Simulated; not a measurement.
**rocksalt-structured PaH**

Level of theory: DFT, r²SCAN, scalar-relativistic, collinear spin; plane waves to 500 eV with PAW datasets, Γ-centred 12×12×12 mesh, 0.05 eV Gaussian smearing. The datasets are the program's generated set soft_2.

```xyz
2
Lattice="0.0000 2.4658 2.4658 2.4658 0.0000 2.4658 2.4658 2.4658 0.0000" Properties=species:S:1:pos:R:3 pbc="T T T"
Pa    2.4658    2.4658    2.4658
H     0.0000    0.0000    0.0000
```

The start was a prototype's sites filled with these elements, not a measured cell.

Magnetic state: non-magnetic, site spin moments none.

The run above is the reference. The same cell was run again with other input settings; several of them aren't fit for production, so the rows show the settings' effect and aren't properties of the material.

| keys changed | outcome | ΔE (meV/atom) | P (GPa) | gap on the mesh (eV) | cell moment (μB) | largest force component (eV/Å) | SCF iterations | rough core-seconds | new warnings |
| --- | --- | --- | --- | --- | --- | --- | --- | --- | --- |
| none (reference) | converged | 0.0 | 0.0 | metal | 0.00 | 0.000 | – | – | – |
| kpoints.mp_grid.grid: [12, 12, 12] → [4, 4, 4] | converged | -25.3 | 0.3 | metal | 0.05 | 0.000 | 16 | 5 | – |
| hamiltonian.dispersion: "d3bj"; scf.convergence.dr2_threshold: 1e-05 | converged | – | -1.7 | metal | 0.00 | 0.000 | 22 | 29 | dispersion damping borrowed; force scf threshold loose; stress scf threshold loose |
| basis.xc_grid: 4; scf.occupations.width: 0.05 → null; scf.occupations.method: "gaussian" → "tetrahedron" | converged | 0.4 | 0.6 | metal | 0.00 | 0.000 | 27 | 30 | band table not solved further; tetrahedron derivatives may miss energy slope |
| accuracy: "low"; hamiltonian.pseudopotentials: {"kind": "nc"}; hamiltonian.dispersion: "d4" | converged | – | 4.4 | metal | 0.00 | 0.000 | 18 | 40 | cutoff below recommended |
| hamiltonian.pseudopotentials: {"kind": "paw", "source": "jth"}; crystal.symmetry: {"detect": false} | refused | – | – | – | – | – | 0 | 0.1 | – |
| scf.mixing.preconditioner: "none" | converged | 0.0 | 0.0 | metal | 0.00 | 0.000 | 18 | 26 | – |

ΔE is the energy with the smearing extrapolated to zero. It is left out where the change alters the Hamiltonian or the spin treatment. The varied runs start from atomic densities (corrected by the program's trained start where that serves), with the default search for lower states unless a row changes it.

(1) What happens with these changes: hamiltonian.hubbard: {"sites": [{"species": "Pa", "l": "f", "u_eff": 2.0}], "double_counting": "fll"}; basis.xc_grid: 2?

Answer:

(1) outcome converged, P (GPa) 2.5, gap on the mesh (eV) metal, cell moment (μB) 0.00, largest force component (eV/Å) 0.000, SCF iterations 53, rough core-seconds 70, new warnings filled band counts differ across k points.

Changing scf.mixing.preconditioner only steers the path to self-consistency, so the energy stays within 0.5 meV/atom.

Other pseudopotential files need their own cutoff; where it is too low, pressure and moments show the cutoff and not the files.

In «accuracy: "low"; hamiltonian.pseudopotentials: {"kind": "nc"}; hamiltonian.dispersion: "d4"» the pressure rises though a dispersion correction pulls inward, so the other changes outweigh it.

The pair part of a dispersion correction pulls inward (a three-body part mostly pushes out), and in metals and ionic crystals with large ions it often overbinds.

1 further run (cut off, refused for memory, with changed atoms or starts, or in doubt) is left out.

Of the reference: No spin–orbit coupling, a notable omission for heavy elements. The run wasn't fully tested for a lower electronic state. 

Hardware for the timed runs behind this: 2 threads of Arm Neoverse V1. The hosts were shared with other jobs. The program was a development build.
